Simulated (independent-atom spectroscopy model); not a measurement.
**X-ray reflectivity of BN / MgO**

Simulated: specular X-ray reflectivity by Parratt recursion with Névot-Croce roughness and Henke factors; no beam divergence or background; θ is the grazing angle of incidence, not 2θ. Photon energy 17479.3 eV; layers from the top.

```csv
layer,density (g/cm³),thickness (nm),roughness of its top (nm)
BN,2,2.2,0.73
MgO,3.58,substrate,0.73
```

(θ (°), log₁₀ R): (0.100, 0.00), (0.150, -1.14), (0.200, -2.03), (0.250, -2.69), (0.300, -3.30), (0.350, -3.94), (0.400, -4.70), (0.450, -5.87), (0.500, -5.99), (0.550, -5.51), (0.600, -5.40), (0.650, -5.43), (0.700, -5.53), (0.750, -5.69), (0.800, -5.89), (0.850, -6.12), (0.900, -6.39), (0.950, -6.69), (1.000, -7.02), (1.050, -7.38), (1.100, -7.78), (1.150, -8.22), (1.200, -8.72)

The reflectivity stays below one half from 0.15° on. Away from its ends the grid shows 1 minimum deeper than 0.02 in log₁₀ R, and log₁₀ R is -8.7 at 1.2°.
